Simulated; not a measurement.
Total density of states per atom from plane-wave PAW PBEsol, in 0.25 eV bins, energy from the Fermi level:

| E (eV) | states/eV/atom |
|---|---|
| -7.85 | 0.33 |
| -7.60 | 0.57 |
| -7.35 | 0.64 |
| -7.10 | 0.94 |
| -6.85 | 1.29 |
| -6.60 | 1.14 |
| -6.35 | 1.49 |
| -6.10 | 1.88 |
| -5.85 | 1.10 |
| -5.60 | 0.44 |
| -5.35 | 0.25 |
| -5.10 | 0.17 |
| -4.85 | 0.11 |
| -4.60 | 0.10 |
| -4.35 | 0.08 |
| -4.10 | 0.08 |
| -3.85 | 0.08 |
| -3.60 | 0.07 |
| -3.35 | 0.07 |
| -3.10 | 0.26 |
| -2.85 | 0.33 |
| -2.60 | 0.38 |
| -2.35 | 0.46 |
| -2.10 | 0.69 |
| -1.85 | 0.73 |
| -1.60 | 0.51 |
| -1.35 | 0.60 |
| -1.10 | 0.43 |
| -0.85 | 0.25 |
| -0.60 | 0.12 |
| -0.35 | 0.11 |
| -0.10 | 0.27 |
| 0.15 | 0.22 |
| 0.40 | 0.26 |
| 0.65 | 0.37 |
| 0.90 | 0.49 |
| 1.15 | 0.61 |
| 1.40 | 0.57 |
| 1.65 | 0.44 |
| 1.90 | 0.35 |
| 2.15 | 0.22 |
| 2.40 | 0.28 |
| 2.65 | 0.31 |
| 2.90 | 0.41 |
| 3.15 | 0.44 |
| 3.40 | 0.46 |
| 3.65 | 0.41 |
| 3.90 | 0.39 |
| 4.15 | 0.42 |
| 4.40 | 0.47 |
| 4.65 | 0.71 |

Which of these materials gives this?
A) YOF, P4/nmm (Y on 2c, O on 2b, F on 2a)
B) Ti2AlN, P6_3/mmc (Ti on 4f, Al on 2d, N on 2a)
C) NbNF2, P4/mmm (Nb on 1a, N on 1b, F on 2f)
D) NbRu, CsCl type

C, NbNF2, P4/mmm (Nb on 1a, N on 1b, F on 2f). Within 0.5 eV of the Fermi level: Nb 4d 57 %, N 2p 36 %. Projections are on Löwdin-orthogonalised atomic valence shells; empty p or d shells of many metals are not among them.

The start of the workflow was typed in or built on a structure type; neither database checked (COD, Materials Project) lists it. Whether it is the stable phase at ambient conditions was not checked. Symmetry was held in the PBEsol relaxation; its stability against distortions is not shown here. The workflow began spin-polarised and lost its moments. The cell computed holds one magnetic atom, so no antiferromagnetic order was within reach. Spin–orbit coupling is left out wherever it is not named.

Potentials: the later of the program's two PAW sets.
